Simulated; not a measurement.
In DFT-LDA with PAW potentials, WO₃ in the hexagonal phase (P6/mmm; W on 3f, O on 6l, O on 3g) relaxes to a = 7.347 Å, c = 3.777 Å. W has 6 nearest neighbours from 1.89 Å (octahedral); O on 6l has 2 nearest neighbours from 1.89 Å (bent); O on 3g has 2 nearest neighbours from 1.89 Å (linear). Its formation energy from the elements is -2.22 eV/atom, with no fitted shifts.

The Kohn–Sham gap is 0.59 eV (indirect). The valence maximum lies at A and the conduction minimum at Γ. The electron mass is 0.15, 0.32, 0.32 mₑ (principal values).

The bulk modulus is 192 GPa. The relaxed-ion elastic constants in GPa are C11 = 405, C12 = 96.0, C13 = 34.1, C33 = 627, C44 = 60.8. The elastic constants imply a Debye temperature near 578 K. Perturbation theory gives ε∞ = 7.32 (xx = yy), 8.43 (zz). Born charges are W +12.14, O -4.31 to -3.91 e. The phonon dispersion is unstable, down to 279i cm⁻¹. Without the LO–TO term the highest mode at Γ lies at 993 cm⁻¹.

The workflow started from a Materials Project entry (that database holds measured and hypothetical structures alike); the Crystallography Open Database files this formula in space group No. 191, but the cells were not matched. Its standing as an ambient phase is unchecked. Symmetry was held in the LDA relaxation. The run is not spin-polarised. No Hubbard U is applied. The references are the lowest solids computed at this level, not always the standard phases (solids in place of the gases). Scalar-relativistic: spin–orbit coupling is off unless named, which matters more the heavier the elements.

Potentials: the later of the program's two PAW sets.
